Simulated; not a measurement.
## InSbO2 and its competing phases

Theory: DFT PBE, scalar-relativistic, plane waves, PAW. All cells share a 420 eV cutoff and Γ-centred k meshes spaced at most about 0.3 Å⁻¹ (about 0.25 or finer for metals, 2π included). No spin polarisation.

The zero of energy is the elements' standard structures at the same level (O₂ as a molecule); no fitted shifts are applied.

These are static total energies at zero pressure. Weakly bound directions are ill-defined at this level, which has no dispersion term (Sb2O3 Pccn). Spin–orbit coupling, which can matter for Sb, is left out.

The competitors are the elements and 14 reference phases of this chemical system (from databases or known types, among them In2O3, In2Sb, In3Sb, In3Sb5O12, In5Sb3, InO2, InSb, InSb3), relaxed at the same level; other known phases may be missing.

The candidate was reached from: Ca2TlCd type (P4/mmm).

```
In Sb O
1.0
     3.07165    0.00000    0.00000
     0.00000    3.07165    0.00000
     0.00000    0.00000    6.71852
In Sb O
1 1 2
Direct
  0.50000 0.50000 0.00000
  0.50000 0.50000 0.50000
  0.00000 0.00000 0.69381
  0.00000 0.00000 0.30619
```

The lowest competing mixture at this composition:

```json
{"phase": "Sb", "space group": "-", "source": "element", "share of atoms": "0.1667", "ΔE_f (eV/atom)": "-0.0015"}
{"phase": "In2O3", "space group": "Ia-3 (No. 206)", "source": "Materials Project", "share of atoms": "0.6250", "ΔE_f (eV/atom)": "-1.556"}
{"phase": "Sb2O3", "space group": "Pccn (No. 56)", "source": "Materials Project", "share of atoms": "0.2083", "ΔE_f (eV/atom)": "-1.283"}
```

The lowest database cell of Sb (-0.0015) lies slightly below the reference, hence the non-zero entry.

Task: What are the hull's energy here, the candidate's formation energy and its margin?

Result: The hull lies at -1.240 eV/atom, the weighted sum of the last column. The candidate has -0.384 eV/atom, which is 0.86 eV/atom above it. The candidate matches no cell in the subsets of the Crystallography Open Database and the Materials Project at hand. A phase this far over the hull is unlikely to be made.
